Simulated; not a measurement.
## Ta2NTe2 as a free-standing sheet: computed properties

Ta2NTe2:
```xyz
5
Lattice="3.4522 0.0000 0.0000 -1.7261 2.9897 0.0000 0.0000 0.0000 39.0000" Properties=species:S:1:pos:R:3 pbc="T T F"
Te     0.0000     1.9931    16.4306
Ta     1.7261     0.9966    18.4593
N      0.0000     0.0000    19.5000
Ta     0.0000     1.9931    20.5407
Te     1.7261     0.9966    22.5694
```
The layer is periodic in x and y and isolated along z.

Method: DFT-PBE with PAW potentials. Lattice and atoms are relaxed at this level; other levels are named.

### Structure

In-plane lattice: a = 3.452 Å
Distance between the outermost nuclei: 6.14 Å

### Electronic structure

- Electronic character: metallic
- Work function: 3.91 eV
- Gap with spin–orbit coupling: none

### Phonons

* **Highest zone-centre frequency**: 456 cm⁻¹
* **Dynamical stability at Γ**: no clearly imaginary mode

Space group P-3m1 (M2XT2 MXene (fcc sites)-type). The layer was typed in or built on a layer type; whether it exists free-standing was not checked. The cell was relaxed with PBE under the symmetry of its start. The workflow began spin-polarised and lost its moments. As this level gives no gap, phonon frequencies hold no LO–TO term and depend on the k-mesh and smearing (Fermi–Dirac, 0.1 eV here). Scalar-relativistic: spin–orbit coupling is off unless named, which matters more the heavier the elements.

Potentials: the later of the program's two PAW sets.
